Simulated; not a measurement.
Cs₂NbF₆:
```
CELL_PARAMETERS angstrom
      6.36544     0.00000     0.00000
     -3.18272     5.51263     0.00000
      0.00000     0.00000     4.87887
ATOMIC_POSITIONS crystal
  Cs 0.66667 0.33333 0.30023
  Cs 0.33333 0.66667 0.69977
  Nb 0.00000 0.00000 0.00000
  F  0.84590 0.15410 0.79008
  F  0.15410 0.84590 0.20992
  F  0.84590 0.69180 0.79008
  F  0.15410 0.30820 0.20992
  F  0.30820 0.15410 0.79008
  F  0.69180 0.84590 0.20992
```
The run started spin-polarised and ended ferromagnetic.

Relaxed with PBEsol.

**Question.** Give charges and volumes of the independent atoms from Bader basins, DFT-PBEsol with PAW potentials.

**Answer.** 

| atom | Bader charge (e) | Bader volume (Å³) |
|---|---|---|
| Cs1 | +0.92 | 33.0 |
| Nb3 | +2.58 | 10.9 |
| F4 | -0.74 | 15.7 |

Space group P-3m1. The first step of the workflow began from a Materials Project structure, measured or hypothetical; the Crystallography Open Database files this formula in space group No. 164, but the cells were not matched. Its standing as an ambient phase is unchecked. The cell was relaxed with PBEsol under the symmetry of its start; its stability against distortions is not shown here. Magnetic state: ferromagnetic, chosen from 4 collinear starts compared on coarse meshes (ties went to the first, and starts can fall back to one state), not a proven ground state. No Hubbard U is applied. Spin–orbit coupling is left out wherever it is not named.

Potentials: the later of the program's two PAW sets.
